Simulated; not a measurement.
The cell whose phonons are given is a generated cell of Pt: the first start was made by placing the elements on the sites of a structure type, and the end was not matched to a known phase here, so it may be hypothetical. Known forms of Pt include space group No. 225.

Phonons of a relaxed structure of Pt by density-functional perturbation theory (low response-accuracy setting, no LO–TO term) at Γ and zone-boundary points with q components 0 or ½ of the primitive reciprocal vectors. Calculation: PBEsol (plane waves to 420 eV, PAW, scalar-relativistic). Γ-centred k-mesh 12×12×12, Fermi–Dirac smearing 0.05 eV. The values are rounded to 5 cm⁻¹; in metals and narrow-gap cells they move by 10 % and more with mesh and smearing.

```
Pt
1.0
    0.00000     2.84425     2.84425
    2.84425     0.00000     2.84425
    2.84425     2.84425     0.00000
Pt
2
Cartesian
  1.42212   1.42212   1.42212
  0.00000   0.00000   0.00000
```

Space group Fd-3m (No. 227), diamond type.

Task: Is this structure dynamically stable at those wavevectors?

Result: It is dynamically unstable: imaginary modes at L (½, 0, 0) (30i cm⁻¹), X (½, ½, 0) (30i cm⁻¹).

Task: Give the phonon wavenumbers.

Result: 
```json
[
 {"q": "Γ", "wavenumbers (cm⁻¹; i marks imaginary)": "0 (×3), 185 (×3)"},
 {"q": "L (½, 0, 0)", "wavenumbers (cm⁻¹; i marks imaginary)": "30i (×2), 75, 160, 170 (×2)"},
 {"q": "X (½, ½, 0)", "wavenumbers (cm⁻¹; i marks imaginary)": "30i (×2), 130 (×2), 180 (×2)"}
]
```

Task: The atoms are displaced along the most unstable mode at X (½, ½, 0) (one member of a degenerate set) (largest move 0.15 Å) and cell and atoms are relaxed. What results?

Result: The pattern moves Pt by 1.00 (largest amplitude of each element, relative to the largest of all) and lowers the symmetry to P4₁2₁2 (No. 92) in a cell of 4 atoms. On relaxation it does not go back: it reaches I4/mmm (No. 139), AFLOW prototype A_tI2_139_a (A_a), 1.27 eV/atom below the parent; volume -33.9 %.

Space group I4/mmm (No. 139); a = b = 3.3526 Å, c = 2.7045 Å, α = β = γ = 90.00°

```csv
atom,site,symmetry,x,y,z
Pt,2b,4/mmm,0.0000,0.0000,0.5000
```
(The calculation used a cell of 1 atom; values per cell refer to that cell.)

Task: The atoms are displaced along the most unstable mode at L (½, 0, 0) (one member of a degenerate set) (largest move 0.15 Å) and cell and atoms are relaxed. What results?

Result: The pattern moves Pt by 1.00 (largest amplitude of each element, relative to the largest of all) and lowers the symmetry to P-1 (No. 2) in a cell of 4 atoms. On relaxation it does not go back: it reaches Fm-3m (No. 225), fcc (Cu type), 1.28 eV/atom below the parent; volume -34.6 %.

Space group Fm-3m (No. 225); a = 3.918 Å, b = 3.918 Å, c = 3.918 Å, α = 90.00°, β = 90.00°, γ = 90.00°

| atom | site | symmetry | x | y | z |
|---|---|---|---|---|---|
| Pt | 4a | m-3m | 0.0000 | 0.0000 | 0.0000 |
(The calculation used a cell of 1 atom; values per cell refer to that cell.)

No spin polarisation in the result. A magnetic state may lie lower.
